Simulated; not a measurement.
## Computed properties of Ti

Ti:
```xyz
2
Lattice="0.0000 3.0143 3.0143 3.0143 0.0000 3.0143 3.0143 3.0143 0.0000" Properties=species:S:1:pos:R:3 pbc="T T T"
Ti     0.0000     0.0000     0.0000
Ti     1.5072     1.5072     1.5072
```
Starting moments (μB, in the order of the atoms Ti Ti): 2.2 2.2.

Space group Fd-3m (No. 227), diamond; conventional cell a = b = c = 6.029 Å, α = β = γ = 90.00°.

Method: PBE (plane waves, PAW). Geometry: relaxed at this level of theory. Other levels are named where they apply.

**Cell and energy**

```
Property             Result
---------------  ----------
Volume per atom    27.39 Å³
Density          2.90 g/cm³
```

**Electronic structure**

```
Property                                                                    Value
------------------------------------  -------------------------------------------
Electronic character                                            metallic (no gap)
Density of states at the Fermi level  1.9 states/eV per atom (mean over ±0.08 eV)
```

**Magnetism**

```
Item                                                Result
----------------------------------------  ----------------
Magnetic order                               ferromagnetic
Net moment                                2.28 μB per atom
```

**Mechanics**

```
Quantity                               Value
----------------------------------  --------
Bulk modulus (Birch–Murnaghan fit)  22.7 GPa
Pressure derivative B′                   3.1
```

The start of the workflow was typed in or built on a structure type; neither database checked (COD, Materials Project) lists it. It is not the phase usual at ambient conditions (space group No. 194). The cell was relaxed with PBE under the symmetry of its start; whether a distortion lowers the energy is not shown. Spin order of the final state: ferromagnetic, chosen from 4 collinear starts compared on coarse meshes (ties went to the first, and starts can fall back to one state), not a proven ground state.

Potentials: the earlier of the program's two PAW sets.
